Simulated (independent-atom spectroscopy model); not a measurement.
X-ray reflectivity of C / WO₃ / VO₂ / GaAs

Model calculation of the specular X-ray reflectivity by Parratt recursion with Névot-Croce roughness and Henke factors; no beam divergence or background; θ is the grazing angle of incidence, not 2θ. Photon energy 8047.8 eV; layers from the top.

```
layer  density (g/cm³)  thickness (nm)  roughness of its top (nm)
    C             1.91            14.1                       0.83
  WO₃             6.55            7.74                       0.45
  VO₂              4.2             9.3                       0.63
 GaAs             5.32       substrate                       0.55
```

(θ (°), log₁₀ R): (0.080, 0.00), (0.110, 0.00), (0.140, 0.00), (0.170, 0.00), (0.200, -0.01), (0.230, -0.02), (0.260, -0.08), (0.290, -0.22), (0.320, -0.79), (0.350, -0.67), (0.380, -0.74), (0.410, -0.96), (0.440, -1.33), (0.470, -1.82), (0.500, -2.28), (0.530, -2.43), (0.560, -2.35), (0.590, -2.30), (0.620, -2.38), (0.650, -2.59), (0.680, -2.82), (0.710, -2.89), (0.740, -2.89), (0.770, -2.97), (0.800, -3.13), (0.830, -3.20), (0.860, -3.13), (0.890, -3.07), (0.920, -3.08), (0.950, -3.14), (0.980, -3.23), (1.010, -3.36), (1.040, -3.56), (1.070, -3.83), (1.100, -4.11), (1.130, -4.28), (1.160, -4.38), (1.190, -4.44), (1.220, -4.32), (1.250, -4.11), (1.280, -3.98), (1.310, -3.97), (1.340, -4.06), (1.370, -4.22), (1.400, -4.41), (1.430, -4.52), (1.460, -4.52), (1.490, -4.45), (1.520, -4.38), (1.550, -4.36), (1.580, -4.43), (1.610, -4.58), (1.640, -4.82), (1.670, -5.12), (1.700, -5.38), (1.730, -5.44), (1.760, -5.34), (1.790, -5.20), (1.820, -5.10), (1.850, -5.07)

The reflectivity stays below one half from 0.32° on. Away from its ends the grid shows 6 minima deeper than 0.02 in log₁₀ R, and log₁₀ R is -5.1 at 1.85°.
